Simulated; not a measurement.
**How far is this Ge2F3 from the hull?**

Theory: DFT PBE, scalar-relativistic, plane waves, PAW. Settings: cutoff 420 eV, Γ-centred meshes spaced at most about 0.3 Å⁻¹, and about 0.25 Å⁻¹ or finer for metals (2π included), Gaussian smearing. No spin polarisation.

The zero of energy is the elements' standard structures at the same level (F₂ as a molecule); no fitted shifts are applied.

These are static total energies at zero pressure. No dispersion correction is applied, so the spacing and binding between layers, chains or molecules are poorly described (Ge2F3 P4mm, GeF2 P2_12_12_1). In Ge2F3 P4mm an odd number of electrons in the primitive cell allows no gap without spin; a larger cell or a magnetic state could open one. A magnetic state wasn't ruled out in cells without spin, among them Ge2F3 P4mm.

The competitors are the elements and 5 reference phases of this chemical system (from databases or known types: Ge3F8, Ge5F12, Ge7F16, GeF2, GeF4), relaxed at the same level; other known phases may be missing.

The candidate was reached from: Cu3Te2 type (P4mm).

```cif
data_structure
_symmetry_space_group_name_H-M 'P4mm'
_symmetry_Int_Tables_number 99
_cell_length_a 3.5438
_cell_length_b 3.5438
_cell_length_c 7.6600
_cell_angle_alpha 90.000
_cell_angle_beta 90.000
_cell_angle_gamma 90.000
_cell_volume 96.20
loop_
_atom_site_label
_atom_site_type_symbol
_atom_site_symmetry_multiplicity
_atom_site_Wyckoff_symbol
_atom_site_fract_x
_atom_site_fract_y
_atom_site_fract_z
_atom_site_occupancy
Ge1 Ge 1 a 0.00000 0.00000 0.65716 1
Ge2 Ge 1 b 0.50000 0.50000 0.15158 1
F1 F 2 c 0.50000 0.00000 0.02111 1
F2 F 1 a 0.00000 0.00000 0.41903 1
```

**Question.** Is it stable, and against what?

**Answer.** Not stable. Its formation energy is -1.557 eV/atom. The lowest competing mixture at this composition is this:

```json
{"phase": "Ge", "space group": "-", "source": "element", "share of atoms": "0.1000", "ΔE_f (eV/atom)": "-0.0032"}
{"phase": "GeF2", "space group": "P2_12_12_1 (No. 19)", "source": "COD", "share of atoms": "0.9000", "ΔE_f (eV/atom)": "-2.095"}
```

The lowest database cell of Ge (-0.0032) lies slightly below the reference, hence the non-zero entry.

The mixture lies at -1.886 eV/atom, and the candidate lies 0.33 eV/atom above it. The candidate matches no cell in the subsets of the Crystallography Open Database and the Materials Project at hand. A phase this far over the hull is unlikely to be made.
